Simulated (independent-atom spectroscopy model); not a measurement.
# Sn₃F₈: X-ray fluorescence

Material: Sn₃F₈, density 4.963 g/cm³ (from a DFT-relaxed cell). Calculated with the Sherman equation for a thick sample under monochromatic light: primary fluorescence only, ideal detector. Only a fixed set of main lines is modelled (Kα, Kβ; from Sc Lℓ, Lη, Lα, Lβ1-4,6,15, Lγ1-3; from Gd Mα and Mβ, which are rough), and Siegbahn partners within 80 eV are merged at their weighted mean. Lines under 1 keV or 0.3 % are left out.

Conditions: 17.479 keV photons, incidence 45°, take-off 45° from the surface.

| energy (keV) | assignment | relative intensity | depth (μm) |
| --- | --- | --- | --- |
| 3.045 | Sn Lℓ | 2.8 | 2.7 |
| 3.272 | Sn Lη | 1.2 | 3.3 |
| 3.443 | Sn Lα1,2 | 100.0 | 3.7 |
| 3.663 | Sn Lβ1 | 54.8 | 4.3 |
| 3.734 | Sn Lβ3,4 | 47.6 | 4.5 |
| 3.792 | Sn Lβ6 | 0.96 | 4.7 |
| 3.905 | Sn Lβ2,15 | 16.0 | 5.0 |
| 4.132 | Sn Lγ1 | 3.3 | 2.2 |
| 4.376 | Sn Lγ2,3 | 3.9 | 1.9 |

The depth is the 1/e sampling depth of each line in this geometry.

No peak is listed for F: its lines are not excited, lie outside the range or fall under the cut.
